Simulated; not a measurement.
A film clamped on a beam works by its effective transverse coefficient e₃₁,f, which adds the part that comes from the free strain along the normal.

The yardstick is AlN. c-oriented films; the sign of axis 3 is chosen so that e₃₃ is positive. Field 20 V/μm.

Methods, by column: e₃₁, e₃₃, C₁₃, C₃₃: r²SCAN, relaxed-ion tensors by finite strain, axis 3 along c; ε₃₃: r²SCAN, linear response at fixed cell.

Started from generated or typed cells, with no claim that the phase is known: 6H-GaN; 4H-ZnO. Runs started from generated or typed cells of the structure named: AlN. No claim is made that these are known or stable phases: CdZnO2 (P3m1, hP4). Spin–orbit coupling is left out unless named.

| crystal | e₃₁ (C/m²) | e₃₃ (C/m²) | C₁₃ (GPa) | C₃₃ (GPa) | ε₃₃ (static) |
|---|---|---|---|---|---|
| LiTaO3 (R3c) | 0.02 | 1.69 | 85 | 285 | 33.9 |
| AlN (wurtzite), reference | −0.58 | 1.49 | 105 | 385 | 9.12 |
| 4H-ZnS | −0.11 | 0.15 | 45 | 149 | 8.63 |
| 6H-GaN | −0.27 | 0.51 | 91 | 408 | 10.3 |
| LiNbO3 | 0.42 | 1.73 | 69 | 241 | 24.3 |
| 4H-ZnO | −0.56 | 1.11 | 109 | 232 | 9.43 |
| CdZnO2 (P3m1, hP4) | −0.51 | 1.01 | 101 | 206 | 10.8 |

Model: e₃₁,f = e₃₁ − e₃₃ C₁₃/C₃₃; d₃₃,f = e₃₃/C₃₃; stress = |e₃₁,f| × field; figure = e₃₁,f²/(ε₀ε₃₃) = e₃₁,f²/(0.008854 ε₃₃) in GPa.

Question: From the table, find e₃₁,f, d₃₃,f, film stress and harvesting figure for LiTaO3.

Answer: 
1. e₃₁,f = 0.02 − 1.69 × 85/285 = −0.484 C/m²
2. d₃₃,f = 1000 × 1.69/285 = 5.9 pm/V
3. film stress: |−0.484| × 20 = 9.7 MPa
4. harvesting figure: (−0.484)²/(0.008854 × 33.9) = 0.78 GPa

Question: Which order results for harvesting figure (highest first)?

Answer: The same steps for every row:

| crystal | e₃₁,f (C/m²) | d₃₃,f (pm/V) | film stress (MPa) | harvesting figure (GPa) |
|---|---|---|---|---|
| LiTaO3 (R3c) | −0.484 | 5.9 | 9.7 | 0.78 |
| AlN (wurtzite), reference | −0.986 | 3.9 | 20 | 12 |
| 4H-ZnS | −0.155 | 1.0 | 3.1 | 0.31 |
| 6H-GaN | −0.384 | 1.3 | 7.7 | 1.6 |
| LiNbO3 | −0.075 | 7.2 | 1.5 | 0.026 |
| 4H-ZnO | −1.082 | 4.8 | 22 | 14 |
| CdZnO2 (P3m1, hP4) | −1.005 | 4.9 | 20 | 11 |

By harvesting figure (highest first): 4H-ZnO (14 ± 3.3) ≈ AlN (12 ± 2.8) ≈ CdZnO2 (P3m1, hP4) (11 ± 2.5), 6H-GaN (1.6 ± 0.38), LiTaO3 (0.78 ± 0.25), 4H-ZnS (0.31 ± 0.075), LiNbO3 (0.026 ± 0.060). The ± follows from allowances picked for this note (e₃₁ 12 %, e₃₃ 12 %, C₁₃ 5 %, C₃₃ 5 %, ε₃₃ 8 %, 12 % for the model), carried to first order and added in quadrature; ≈ joins neighbours closer than their two ± added in quadrature. 0 of the 6 others clearly beat the reference on this figure.

Question: How does film stress go with ε₃₃ in this set, and what is the usual reason?

Answer: The usual expectation is that film stress rises with ε₃₃ (soft polar modes raise the permittivity and the piezoelectric response together, so good actuators are often poor sensors). These rows show no such trend (rank correlation −0.16 over 7 rows); without LiNbO3 it is 0.17.

Single-domain 0 K values; domain walls add much in ferroelectric films. Where several phases of a formula are at hand, those over 0.1 eV/atom above the lowest were not drawn (by r²SCAN where it compared them, else by the largest value; a layered or molecular lowest phase counts only with a dispersion term); other phases could lie lower still. Values belong to the structures named, which need not be the stable ones; other polymorphs differ. The rows are a sample and no shortlist: familiar crystals first, some related and some not, whatever their agreement with measurement; tables with many equal figures were not kept. Limits of the draw: polar uniaxial crystals, |e₃₃| over 0.1 C/m², ε₃₃ under 300; no unfamiliar magnets, and cubic perovskites only if shown or known to be stable. As a rule kept out of such tables: 4f compounds, open-shell compounds run without a Hubbard term, cells found unstable in the tests at hand, cells close to a higher symmetry, and runs set to a pressure or over 12 % in volume from the crystal's fullest run.
